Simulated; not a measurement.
TaGe$_{2}$P$_{4}$:
```xyz
7
Lattice="3.6213 0.0000 0.0000 -1.8107 3.1361 0.0000 0.0000 0.0000 46.0000" Properties=species:S:1:pos:R:3 pbc="T T F"
P      0.0000     2.0908    18.1747
Ge     1.8107     1.0454    19.2351
P      1.8107     1.0454    21.5717
Ta     0.0000     0.0000    23.0000
P      1.8107     1.0454    24.4283
Ge     1.8107     1.0454    26.7649
P      0.0000     2.0908    27.8253
```
The layer is periodic in x and y and isolated along z.

Relaxed with PBE.

Q: All from plane-wave PAW PBE, unless another level is named. Give the electronic character.

A: metallic.

Q: Give the work function.

A: 5.32 eV.

Q: Give the gap with spin–orbit coupling.

A: none.

Space group P-6m2 (MA2Z4 (prismatic core, outer Z over the empty site)-type). The layer was typed in or built on a layer type; whether it exists free-standing was not checked. The PBE relaxation kept the symmetry of its start; its stability against distortions is not shown here. The workflow began spin-polarised and lost its moments. The cell computed holds one Ta atom, so no antiferromagnetic order was within reach. Spin–orbit coupling is left out wherever it is not named.

Potentials: the later of the program's two PAW sets.
